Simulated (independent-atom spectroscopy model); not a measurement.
**X-ray reflectivity of Au / AlAs / CdTe / Cu / MgO**

Calculated: specular X-ray reflectivity by Parratt recursion with Névot-Croce roughness and Henke factors; no beam divergence or background; θ is the grazing angle of incidence, not 2θ. Photon energy 17479.3 eV; layers from the top.

| layer | density (g/cm³) | thickness (nm) | roughness of its top (nm) |
| --- | --- | --- | --- |
| Au | 18.46 | 14 | 0.97 |
| AlAs | 3.63 | 41.6 | 0.68 |
| CdTe | 5.68 | 2.14 | 0.64 |
| Cu | 8 | 33.9 | 0.71 |
| MgO | 3.58 | substrate | 0.85 |

| θ (°) | log₁₀ R |
| --- | --- |
| 0.06 | -0.03 |
| 0.07 | -0.03 |
| 0.08 | -0.04 |
| 0.09 | -0.04 |
| 0.1 | -0.05 |
| 0.11 | -0.05 |
| 0.12 | -0.06 |
| 0.13 | -0.07 |
| 0.14 | -0.07 |
| 0.15 | -0.08 |
| 0.16 | -0.09 |
| 0.17 | -0.10 |
| 0.18 | -0.11 |
| 0.19 | -0.13 |
| 0.2 | -0.14 |
| 0.21 | -0.16 |
| 0.22 | -0.19 |
| 0.23 | -0.23 |
| 0.24 | -0.28 |
| 0.25 | -0.36 |
| 0.26 | -0.50 |
| 0.27 | -0.69 |
| 0.28 | -1.03 |
| 0.29 | -1.39 |
| 0.3 | -1.43 |
| 0.31 | -1.32 |
| 0.32 | -1.27 |
| 0.33 | -1.21 |
| 0.34 | -1.40 |
| 0.35 | -1.55 |
| 0.36 | -1.78 |
| 0.37 | -2.10 |
| 0.38 | -2.90 |
| 0.39 | -2.86 |
| 0.4 | -2.50 |
| 0.41 | -2.38 |
| 0.42 | -2.04 |
| 0.43 | -2.13 |
| 0.44 | -2.14 |
| 0.45 | -2.18 |

The reflectivity stays below one half from 0.25° on. Away from its ends the grid shows 2 minima deeper than 0.02 in log₁₀ R, and log₁₀ R is -2.2 at 0.45°. Above the critical angle this step would barely resolve the fastest fringes.
